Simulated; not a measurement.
AlH3 in space group R-3c (No. 167; Al on 6b, H on 18e) at seven volumes, PBEsol (plane waves, PAW), shape and atoms relaxed at each. One row is withheld.

| V (Å³/atom) | P (GPa) |
|---|---|
| 7.295 | 4.33 |
| 7.535 | 2.53 |
| 7.776 | 1.15 |
| 8.016 | 0.00 |
| 8.257 | -0.97 |
| 8.497 | -1.75 |
| 8.738 | ? |

Question: Fit the shown pressures and predict the withheld one.

Answer: P = (3/2)B₀(x^(7/2) − x^(5/2))[1 + (3/4)(B′ − 4)(x − 1)] with x = (V₀/V)^(2/3). Least squares on the six rows gives V₀ = 8.011 Å³/atom, B₀ = 35.1 GPa, B′ = 5.82. At V = 8.738, x = 0.9437 and P = -2.37 GPa. The run itself gave -2.38 GPa.

The workflow started from a Materials Project entry (that database holds measured and hypothetical structures alike); the Crystallography Open Database files this formula in space group No. 167, but the cells were not matched. Whether it is the stable phase at ambient conditions was not checked. The PBEsol relaxation kept the symmetry of its start; its stability against distortions is not shown here.

Potentials: the later of the program's two PAW sets.
